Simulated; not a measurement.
Here is the system:

NaF:
```cif
data_FNa
_chemical_formula_sum 'Na1 F1'
_space_group_name_H-M_alt 'P 1'
_space_group_IT_number 1
_cell_length_a 3.18412
_cell_length_b 3.18412
_cell_length_c 3.18412
_cell_angle_alpha 60.000
_cell_angle_beta 60.000
_cell_angle_gamma 60.000
loop_
_space_group_symop_operation_xyz
  'x, y, z'
loop_
_atom_site_label
_atom_site_type_symbol
_atom_site_fract_x
_atom_site_fract_y
_atom_site_fract_z
_atom_site_occupancy
Na1 Na 0.00000 0.00000 0.00000 1
F1 F 0.50000 0.50000 0.50000 1
```

This is the LDA-relaxed structure.

### Question
All from plane-wave PAW LDA, unless another level is named. Predict the static dielectric constant ε0 (ions relaxed, cell fixed).

### Answer
4.65.

### Question
Predict the electronic dielectric constant ε∞ (DFPT).

### Answer
1.93.

### Question
Predict the Born charges (a third of the trace).

### Answer
Na +1.00, F -1.00 e.

Space group Fm-3m (rock salt). The LDA relaxation kept the symmetry of its start; phonons on a q-mesh show no instability.

Potentials: the later of the program's two PAW sets.
